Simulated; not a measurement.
Input:

Input:
```yaml
crystal:
  lattice:
    - [3.5029731124, 0.0, 0.0]
    - [0.0, 3.5029731124, 0.0]
    - [0.0, 0.0, 7.9211532048]
  atoms:
    - { symbol: Nb, position: [0.0, 0.5, 0.7457684336] }
    - { symbol: Nb, position: [0.5, 0.0, 0.2542315664] }
    - { symbol: Si, position: [0.5, 0.5, 0.0] }
    - { symbol: Si, position: [0.0, 0.0, 0.0] }
    - { symbol: As, position: [0.5, 0.0, 0.6132971879] }
    - { symbol: As, position: [0.0, 0.5, 0.3867028121] }
kpoints:
  mp_grid: { grid: [12, 12, 5] }
  band_path:
    path:
      - [[0.0, 0.0, 0.0], [0.0, 0.5, 0.0], [0.5, 0.5, 0.0], [0.0, 0.0, 0.0], [0.0, 0.0, 0.5], [0.0, 0.5, 0.5], [0.5, 0.5, 0.5], [0.0, 0.0, 0.5]]  # Γ-X-M-Γ-Z-R-A-Z
      - [[0.0, 0.5, 0.0], [0.0, 0.5, 0.5]]  # X-R
      - [[0.5, 0.5, 0.0], [0.5, 0.5, 0.5]]  # M-A
    npoints: 12
hamiltonian:
  xc: r2scan
  pseudopotentials: { kind: paw }
scf:
  n_extra_bands: 12
  convergence: { dr2_threshold: 0.0000000001 }
  occupations: { method: gaussian, width: 0.05 }
checkpoint: { write: metal.run }
output:
  forces: true
  stress: true
  eigenvalues: true
  cutoff_correction: 700 eV
  dos:
    e_range: [-15.0, 12.0]
    de: 0.05
    nscf_kmesh: { grid: [18, 18, 8] }
    projected: { site_lists: { cell: [As, Nb, Si] } }
```

Output (shortened):

```
Pseudopotential: Nb, paw, valence charge 13
Pseudopotential: Si, paw, valence charge 4
Pseudopotential: As, paw, valence charge 15
Functional definition: r2SCAN
Crystal: 6 atoms, lattice volume = 97.199 Å³
Basis set: ecut = 500 eV, 2445 PW (Γ), exchange–correlation on 108×108×240 points (64 copies of the dense FFT grid, shifted against one another)
Bands: 44, of which v1, the nominal top of the filled ones, is band 32 counted from 1 (31 counted from 0)
Symmetry: 16 space group operations
Space group: P4/nmm (ITA 129), of the structure as read, at distance tolerance 4.6e-5 Å
k-points: 84 of 720
SCF iter   1: F=—  HF=-20138.341669 eV  |F-HF|=—  |Δ(HF+E_count)|=         —  Δρ=8.64e-3  dr2=1.08e-1  dr2_τ=4.95e-2  ethr=1.77e-3  ⟨swp⟩=5.8  Hψ=14857  notcnv=0  defer=38
preconditioner: auto → Resta (q_TF=auto, 2.545 Å⁻¹)
SCF iter   2: F=—  HF=-20138.419404 eV  |F-HF|=—  |Δ(HF+E_count)|=   7.77e-2  Δρ=4.26e-3  dr2=7.83e-3  dr2_τ=2.63e-3  ethr=1.69e-4  ⟨swp⟩=3.0  Hψ=7443  notcnv=0  defer=453
SCF iter   3: F=—  HF=-20138.423437 eV  |F-HF|=—  |Δ(HF+E_count)|=   4.03e-3  Δρ=2.49e-3  dr2=2.87e-3  dr2_τ=1.29e-4  ethr=1.22e-5  ⟨swp⟩=2.1  Hψ=5767  notcnv=0  defer=453
SCF iter   4: F=—  HF=-20138.425384 eV  |F-HF|=—  |Δ(HF+E_count)|=   1.95e-3  Δρ=2.22e-4  dr2=3.29e-5  dr2_τ=4.88e-6  ethr=4.48e-6  ⟨swp⟩=2.0  Hψ=4862  notcnv=0  defer=453
SCF iter   5: F=—  HF=-20138.425381 eV  |F-HF|=—  |Δ(HF+E_count)|=   3.55e-6  Δρ=1.09e-4  dr2=7.32e-6  dr2_τ=3.71e-7  ethr=5.14e-8  ⟨swp⟩=2.0  Hψ=5763  notcnv=0  defer=453
SCF iter   6: F=—  HF=-20138.425386 eV  |F-HF|=—  |Δ(HF+E_count)|=   5.84e-6  Δρ=2.25e-5  dr2=7.02e-7  dr2_τ=3.98e-8  ethr=1.14e-8  ⟨swp⟩=2.0  Hψ=4419  notcnv=0  defer=453
SCF iter   7: F=—  HF=-20138.425386 eV  |F-HF|=—  |Δ(HF+E_count)|=  8.99e-10  Δρ=8.10e-6  dr2=1.58e-7  dr2_τ=1.09e-8  ethr=1.10e-9  ⟨swp⟩=2.0  Hψ=4419  notcnv=0  defer=453
SCF iter   8: F=—  HF=-20138.425386 eV  |F-HF|=—  |Δ(HF+E_count)|=   5.12e-9  Δρ=1.82e-6  dr2=3.25e-9  dr2_τ=2.52e-10  ethr=2.47e-10  ⟨swp⟩=2.0  Hψ=4147  notcnv=0  defer=453
SCF iter  10: F=-20138.425386 eV  HF=-20138.425386 eV  |F-HF|=3.64e-12  |Δ(HF+E_count)|=  1.13e-10  Δρ=6.40e-8  dr2=3.19e-12  dr2_τ=2.06e-13  ethr=1.00e-12  ⟨swp⟩=9.2  Hψ=14821  notcnv=0
SCF 1 converged in 10 iterations: F = -20138.425386 eV  dr2 = 3.19e-12
NSCF: frozen V_eff on 111 k-points
NSCF: frozen V_eff on 275 k-points
SCF converged after 10 iterations
Free energy (F): -20138.425386 eV
Harris-Foulkes:  -20138.425386 eV  (|F-HF|=3.64e-12)
Internal energy: -20138.424980 eV  (E = F + TS)
E sigma→0 (E₀):  -20138.425183 eV
Entropy (-TS):   -0.000407 eV (-0.068 meV/atom)
Estimated correction to a cutoff of 700 eV: -0.008264 eV
Fermi energy:    14.974311 eV
--- Per-component energies (eV) ---
  E_band       = -538.699026
  E_kinetic    = 1082.118511
  E_local      = -5712.546039  (includes V_loc(G=0)·N_el)
  E_nonlocal   = -1052.285809
  E_hartree    = 2816.124171
  E_xc         = -595.813701
  E_vxc        = -748.600663  (∫ρ·V_xc dr)
  E_paw        = -10915.483623  (= ΣΔE_a)
  E_vpaw       = 217.938852  (= ΣTr[D̂ρ^β])
  E_aug_tail   = 0.000004  (compensation charges beyond the density's cutoff)
  E_vtau       = 42.427748  (kinetic-family band-sum trace: ∫τ·v_τ [+ j·A + Jᵃ·Aᵃ] dr)
  E_ewald      = -5757.085950
  E_core_change = -3.452543  (= ΣΔE_core)
  E_smearing   = -0.000407  (= −TS)
  E_closure    = 0.000000  (closes the sum)
  Σ components = -20138.425386   (vs F -20138.425386, Δ=0.00e0)
  [band-id]    e_kinetic+e_local+e_nonlocal+2·e_hartree+e_vxc+e_vpaw+e_augmentation_tail+e_vtau = -538.699056   (vs E_band -538.699026, Δ=-3.02e-5)
--- Forces (eV/Å), atoms counted from 1 ---
  atom   1  Nb     0.00000000     0.00000000    -0.00033026
  atom   2  Nb     0.00000000     0.00000000     0.00033026
  atom   3  Si     0.00000000     0.00000000     0.00000000
  atom   4  Si     0.00000000     0.00000000     0.00000000
  atom   5  As     0.00000000     0.00000000     0.00011896
  atom   6  As     0.00000000     0.00000000    -0.00011896
  max |Σ_I F_I| component: 0.00e0 eV/Å
--- Stress (GPa, compression-positive) ---
        0.001061       0.000000       0.000000
        0.000000       0.001061       0.000000
        0.000000       0.000000      -0.000958
  P = ⅓ Tr σ = 0.0004 GPa (0.004 kbar)
--- Band table (eV; the first three rows and the last of 84) ---
  k-point 0: bands = ["-42.0023", "-42.0014", "-21.5622", "-21.5610", "-21.5580", "-21.5580", "-21.5499", "-21.5450", "-21.5437", "-21.5413", "-21.5413", "-21.5388", "-17.4370", "-17.3933", "-17.3482", "-17.3482", "-17.3432", "-17.3432", "0.6169", "2.5100", …
  k-point 1: bands = ["-42.0022", "-42.0015", "-21.5622", "-21.5610", "-21.5580", "-21.5580", "-21.5499", "-21.5450", "-21.5437", "-21.5413", "-21.5413", "-21.5388", "-17.4330", "-17.3973", "-17.3478", "-17.3478", "-17.3435", "-17.3435", "0.6985", "2.2009", …
  k-point 2: bands = ["-42.0020", "-42.0017", "-21.5622", "-21.5610", "-21.5580", "-21.5580", "-21.5499", "-21.5450", "-21.5437", "-21.5413", "-21.5413", "-21.5388", "-17.4229", "-17.4075", "-17.3470", "-17.3470", "-17.3444", "-17.3444", "0.8852", "1.7762", …
  k-point 83: bands = ["-41.9810", "-41.9810", "-21.5639", "-21.5639", "-21.5616", "-21.5616", "-21.5452", "-21.5452", "-21.5428", "-21.5428", "-21.5325", "-21.5325", "-17.4926", "-17.4926", "-17.4891", "-17.4891", "-17.3650", "-17.3650", "3.7580", "3.7580", …
```

Cost: about 2.5 core-minutes (a rough figure) on shared cores.

The workflow started from a Materials Project entry (that database holds measured and hypothetical structures alike); the Crystallography Open Database files this formula in space group No. 129, but the cells were not matched. Whether it is the stable phase at ambient conditions was not checked. The cell was relaxed with r²SCAN under the symmetry of its start; its stability against distortions is not shown here. No spin polarisation was allowed. Scalar-relativistic: spin–orbit coupling is off unless named, which matters more the heavier the elements.

Potentials: the later of the program's two PAW sets.

The program is a plane-wave DFT code.
